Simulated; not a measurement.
Na:
```xyz
1
Lattice="-2.0857 2.0857 2.0857 2.0857 -2.0857 2.0857 2.0857 2.0857 -2.0857" Properties=species:S:1:pos:R:3 pbc="T T T"
Na     0.0000     0.0000     0.0000
```

Relaxed with PBEsol. Special points in fractions of this cell's reciprocal vectors: Γ (0.000, 0.000, 0.000); H (0.500, -0.500, 0.500); N (0.000, 0.000, 0.500); P (0.250, 0.250, 0.250).

List the band energies nearest the Fermi level at these points for DFT-PBEsol with PAW potentials.

In eV from the Fermi level; about four levels below and three above (degenerate sets whole), none deeper than 8.9 eV; … stands for higher levels left out; points with the same levels are listed once.

| k | below | above |
|---|---|---|
| Γ | -3.29 | 11.87 11.87 11.87 |
| H | – | 4.57 4.57 … |
| N | – | 0.78 1.28 8.30 |
| P | – | 2.76 2.76 2.76 |

Space group Im-3m (bcc (W type)). The PBEsol relaxation kept the symmetry of its start.

Potentials: the earlier of the program's two PAW sets. The files were generated under PBE; for other functionals the program regenerates the frozen cores, and for LDA and PBEsol the local potential too.
